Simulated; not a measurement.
HfS$_{2}$:
```yaml
crystal:
  lattice:
    - [3.64782, 0.00000, 0.00000]
    - [-1.82391, 3.15910, 0.00000]
    - [0.00000, 0.00000, 6.12954]
  atoms:
    - { symbol: Hf, position: [0.00000, 0.00000, 0.00000] }
    - { symbol: S, position: [0.66667, 0.33333, 0.76628] }
    - { symbol: S, position: [0.33333, 0.66667, 0.23372] }
```

Relaxed with r²SCAN. Special points in fractions of this cell's reciprocal vectors: Γ (0.000, 0.000, 0.000); M (0.500, 0.000, 0.000); K (0.333, 0.333, 0.000); A (0.000, 0.000, 0.500); L (0.500, 0.000, 0.500); H (0.333, 0.333, 0.500).

Problem. List the band energies nearest the valence-band maximum at these points for the unnamed program at the r²SCAN level (PAW).

Solution. In eV from the valence-band maximum; about four levels below and three above (degenerate sets whole), none deeper than 8.9 eV; points with the same levels are listed once.

| k | below | above |
|---|---|---|
| Γ | -2.82 -2.82 -0.08 -0.03 -0.03 | 2.37 2.37 3.12 |
| M | -2.51 -2.37 -1.73 -1.26 | 1.69 4.45 4.50 |
| K | -3.49 -3.49 -2.03 -2.03 -1.68 | 3.02 4.13 4.13 |
| A | -2.80 -2.80 -1.54 -0.11 -0.11 | 2.35 2.35 3.41 |
| L | -2.61 -2.28 -1.10 -0.94 | 1.55 4.44 4.54 |
| H | -3.62 -3.62 -2.04 -1.79 -1.79 | 3.18 3.87 3.87 |

Space group P-3m1 (CdI2 type). The cell was relaxed with r²SCAN under the symmetry of its start. The run is not spin-polarised. A crystal of weakly bound layers computed without a dispersion correction: the cell and the soft elastic constants depend strongly on that. Spin–orbit coupling is left out wherever it is not named.

Potentials: the later of the program's two PAW sets.
